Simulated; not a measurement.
**WC-type RaB**

Computed with an electronic-structure code (plane waves, PAW, 600 eV cutoff): r²SCAN, scalar-relativistic, no spin polarisation, Γ-centred 10×10×10 mesh, 0.05 eV Gaussian smearing; PAW files: the program's generated set soft_2.

```
Ra B
1.0
     4.38533    0.00000    0.00000
    -2.19267    3.79781    0.00000
     0.00000    0.00000    3.80033
Ra B
1 1
Direct
  0.00000 0.00000 0.00000
  0.66667 0.33333 0.50000
```

This is a trial structure made by placing the elements on a prototype's sites, so it needn't be the stable form.

Path: Γ–M–K–Γ–A–L–H–A | L–M | H–K, with Γ = (0.000, 0.000, 0.000), M = (0.500, 0.000, 0.000), K = (0.333, 0.333, 0.000), A = (0.000, 0.000, 0.500), L = (0.500, 0.000, 0.500), H = (0.333, 0.333, 0.500) in reciprocal vectors of the calculation's cell.

Problem. Is it a metal or an insulator, and if it has a gap, where are the band edges on this path?

Solution. A metal: bands cross the Fermi level.

Bands as a text map, energy in eV from the Fermi level (dashes), each leg drawn with the same width:
```
  2.86 |             * *               **            * *                   
  2.57 |            *          *                      *        *           
  2.29 |           *    *                                                  
  2.00 |*   *    **      **  **                                 *          
  1.71 | *** ****          **                                    **        
  1.43 |** *              * **                   ***               **      
  1.14 |    ** *         *    *                **   *             *        
  0.86 |     ************                     *      *          ***  *   **
  0.57 |    *     *     ***    *                      *       ***     * *  
  0.29 |  **       **  *   *    ********     *         ***   **            
  0.00 |**-----------**-----*****------***--*----------*----**--------**-**
 -0.29 |                    *           ****     **       ***      ***  *  
 -0.57 |  *                *              **  ***  ** *   **            *  
 -0.86 |   *              *      *       *****       *    **           *   
 -1.14 |    *       ******              *    *              *         *  **
 -1.43 |     *******              *    *      **    * *      ******  *     
 -1.71 |                              *         ****   *           **      
 -2.00 |                           * *                  *                  
 -2.29 |                            *                    *                 
 -2.57 |                                                                   
 -2.86 |                                                                   
 -3.14 |                                                                   
 -3.43 |                                                                   
 -3.71 |                                                                   
 -4.00 |                                                                   
 -4.29 |                                                                   
 -4.57 |                                                                   
 -4.86 |                           ****                 **                 
        Γ      M      K      Γ      A      L      H      AL       MH      K
```

With 23 valence electrons in the calculation's cell and no magnetic order, the bands, two electrons each, can't all be full or empty: band theory demands a metal.

Run time: 38 s on 2 threads of Intel(R) Xeon(R) Platinum 8488C (Sapphire Rapids), with other jobs on the host, peak memory 0.88 GiB.

These numbers lack spin–orbit coupling. Spin polarisation wasn't tried.
